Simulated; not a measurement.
## BiF3-type AcAl₃: a workflow

The computed numbers are results of PBEsol, scalar-relativistic (no spin polarisation) in a plane-wave PAW code at 600 eV, Γ-centred 8×8×8 mesh, 0.05 eV Gaussian smearing. The datasets are the program's generated set soft_2.

The structure was built from a prototype; whether the compound forms in it isn't claimed.

The start:

```cif
data_structure
_symmetry_space_group_name_H-M 'P 1'
_symmetry_Int_Tables_number 1
_cell_length_a 5.1957
_cell_length_b 5.1957
_cell_length_c 5.1957
_cell_angle_alpha 60.000
_cell_angle_beta 60.000
_cell_angle_gamma 60.000
_cell_volume 99.18
loop_
_atom_site_label
_atom_site_type_symbol
_atom_site_fract_x
_atom_site_fract_y
_atom_site_fract_z
_atom_site_occupancy
Ac1 Ac 0.00000 0.00000 0.00000 1
Al1 Al 0.50000 0.50000 0.50000 1
Al2 Al 0.25000 0.25000 0.25000 1
Al3 Al 0.75000 0.75000 0.75000 1
```

The first steps of the search for zero pressure:

```csv
run,level,k-mesh,kind,V (Å³/atom),P (GPa),gap on the mesh (eV)
1,PBEsol,8×8×8,fixed cell,24.79,-3.8,metal
2,PBEsol,8×8×8,fixed cell,24.16,-2.9,metal
```

(1) At which volume does PBEsol reach zero pressure?

Answer:

(1) 22.72 Å³/atom, about 8.4 % under the start.

The steps that followed:

```csv
run,level,k-mesh,kind,V (Å³/atom),P (GPa),E − E(final) (meV/atom),gap on the mesh (eV)
3,PBEsol,8×8×8,fixed cell,22.96,-0.5,0.4,metal
4,PBEsol,8×8×8,fixed cell,22.72,0.0,0.0,metal
```

The cell is relaxed to zero pressure at this level.

The final structure (symmetry read at 0.01 Å). Symmetry: Fm-3m, No. 225, cubic system. The conventional cell has a = 7.137 Å, b = 7.137 Å, c = 7.137 Å, α = 90.00°, β = 90.00°, γ = 90.00°. Ac (site symmetry m-3m) has 8 Al at 3.09 Å as nearest neighbours. Al (site symmetry m-3m) is surrounded by 8 Al at 3.09 Å. Around Al (site symmetry -43m) lie 4 Ac at 3.09 Å and 4 Al at 3.09 Å. (Shells end 15 % past the nearest neighbour.)

At the final geometry the gap, band path included, is zero (metallic). The equation of state gives B0 = 54 GPa. Against the elements' standard states, run alike and uncorrected, the formation energy is -0.01 eV/atom. The runs in the table took roughly 0.6 core-minutes.

Spin–orbit coupling, which matters for such heavy elements, is left out.
